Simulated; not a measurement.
ZrO2:
```
CELL_PARAMETERS angstrom
     10.20614     0.00000     0.00000
      0.00000     3.42690     0.00000
      0.00000     0.00000     3.76608
ATOMIC_POSITIONS crystal
  Zr 0.88112 0.75000 0.75048
  Zr 0.11888 0.25000 0.24952
  Zr 0.61888 0.25000 0.25048
  Zr 0.38112 0.75000 0.74952
  O  0.21653 0.75000 0.40478
  O  0.78347 0.25000 0.59522
  O  0.28347 0.25000 0.90478
  O  0.71653 0.75000 0.09522
  O  0.47440 0.75000 0.25991
  O  0.52560 0.25000 0.74009
  O  0.02560 0.25000 0.75991
  O  0.97440 0.75000 0.24009
```

Relaxed with LDA. Special points in fractions of this cell's reciprocal vectors: Γ (0.000, 0.000, 0.000); X (0.500, 0.000, 0.000); S (0.500, 0.500, 0.000); Y (0.000, 0.500, 0.000); Z (0.000, 0.000, 0.500); U (0.500, 0.000, 0.500); R (0.500, 0.500, 0.500); T (0.000, 0.500, 0.500).

Q: List the band energies nearest the valence-band maximum at these points for plane-wave PAW LDA.

A: In eV from the valence-band maximum; about four levels below and three above (degenerate sets whole), none deeper than 8.9 eV; points with the same levels are listed once.

```
k                    below                above
-  -----------------------  -------------------
Γ   -0.51 -0.17 -0.03 0.00       4.22 4.26 4.53
X  -0.59 -0.59 -0.01 -0.01  4.40 4.40 4.43 4.43
S  -0.76 -0.76 -0.76 -0.76  4.03 4.03 4.03 4.03
Y  -0.88 -0.88 -0.86 -0.86  4.01 4.01 4.03 4.03
Z  -1.18 -1.18 -0.17 -0.17  4.11 4.11 4.42 4.42
U  -0.87 -0.87 -0.39 -0.39  4.11 4.11 4.44 4.44
R  -0.24 -0.24 -0.24 -0.24  5.12 5.12 5.12 5.12
T  -0.50 -0.50 -0.04 -0.04  5.08 5.08 5.18 5.18
```

Space group Pnma. The workflow started from a Materials Project entry (that database holds measured and hypothetical structures alike); the Crystallography Open Database copy checked does not list it. It is not the phase usual at ambient conditions (space group No. 14). The LDA relaxation kept the symmetry of its start; whether a distortion lowers the energy is not shown. No spin polarisation was allowed. Spin–orbit coupling is left out wherever it is not named.

Potentials: the later of the program's two PAW sets.
